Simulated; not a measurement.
## Is this CrB4 structure a true minimum?

The cell was found from a structure generator's guess, not taken from experiment.

Theory: DFT PBE, scalar-relativistic, plane waves, PAW. Settings: cutoff 420 eV, Γ-centred mesh 10×10×10 on the computed 5-atom cell, Gaussian smearing of 0.10 eV; no spin polarisation.

The cell below (5 atoms, space group P4/mmm (No. 123)) is relaxed within its symmetry.

```
CELL_PARAMETERS angstrom
3.62014 0.00000 0.00000
0.00000 3.62014 0.00000
0.00000 0.00000 3.56263
ATOMIC_POSITIONS crystal
Cr 0.00000 0.00000 0.00000
B 0.75235 0.75235 0.50000
B 0.24765 0.24765 0.50000
B 0.24765 0.75235 0.50000
B 0.75235 0.24765 0.50000
```

For the test a repeat of it with 10 atoms (edges 3.56, 3.62, 7.24 Å) was strained at random (σ = 1.5 % a component), the atoms were moved at random (σ = 0.10 Å), and all was relaxed again on a coarse 6×6×4 mesh (in the run’s order of axes) with 0.20 eV smearing, with no symmetry imposed.

Trial moments died out on the coarse mesh, so the last step has no spin; another magnetic start might hold.

Question: Is the structure stable against such a distortion?

Answer: It doesn't return. The energy falls by 1098 meV/atom on that mesh, the volume changes by -15.5 %, and the end has space group P-1 (No. 2) at a loose tolerance. Relaxed again on a 12×8×8 mesh with 0.10 eV smearing, the new structure lies 1094 meV/atom below the first (mesh in the axes of the run's cell; the cell below is made exact in the group named). Space group P-1 (No. 2), triclinic, a = 2.976 Å, b = 4.843 Å, c = 5.733 Å, α = 105.4°, β = 91.7°, γ = 96.4°. Cr has 11 B at 2.02–2.31 Å; B on its first site has 4 B at 1.75–1.82 Å, 1 B at 1.95 Å and 3 Cr at 2.21–2.31 Å; around B on its second site lie 2 B at 1.68–1.72 Å, 2 B at 1.89–1.95 Å, 2 Cr at 2.02–2.13 Å and 1 Cr at 2.27 Å; B on its third site is surrounded by 3 B at 1.75–1.82 Å, 1 B at 1.95 Å and 3 Cr at 2.16–2.21 Å; 1 more site not described.

```cif
data_structure
_symmetry_space_group_name_H-M 'P 1'
_symmetry_Int_Tables_number 1
_cell_length_a 2.9757
_cell_length_b 4.8428
_cell_length_c 5.7330
_cell_angle_alpha 105.448
_cell_angle_beta 91.725
_cell_angle_gamma 96.416
_cell_volume 78.98
loop_
_atom_site_label
_atom_site_type_symbol
_atom_site_fract_x
_atom_site_fract_y
_atom_site_fract_z
_atom_site_occupancy
Cr1 Cr 0.77539 0.56992 0.69759 1
Cr2 Cr 0.22461 0.43008 0.30241 1
B1 B 0.67255 0.13963 0.43188 1
B2 B 0.25070 0.50334 0.92854 1
B3 B 0.32745 0.86037 0.56812 1
B4 B 0.74930 0.49666 0.07146 1
B5 B 0.21161 0.23116 0.60765 1
B6 B 0.62066 0.12451 0.11975 1
B7 B 0.78839 0.76884 0.39235 1
B8 B 0.37934 0.87549 0.88025 1
```

Wall-clock times with 5 to 10 atoms in the input, where recorded: PBE single point (2 runs), 3.3 to 3.9 s each; PBE cell relaxation (3 runs), 15 s to 5.6 min each. They ran on one thread of AMD EPYC 9R45 (Zen 5). Launch command: `dft run input.yaml --threads 1 --pin off --max-ram 2560MiB --backend cpu --events-out ev --progress --plain --runs-dir out`. Each time covers all that its run computed. The hosts were shared with other jobs. The program was a development build.
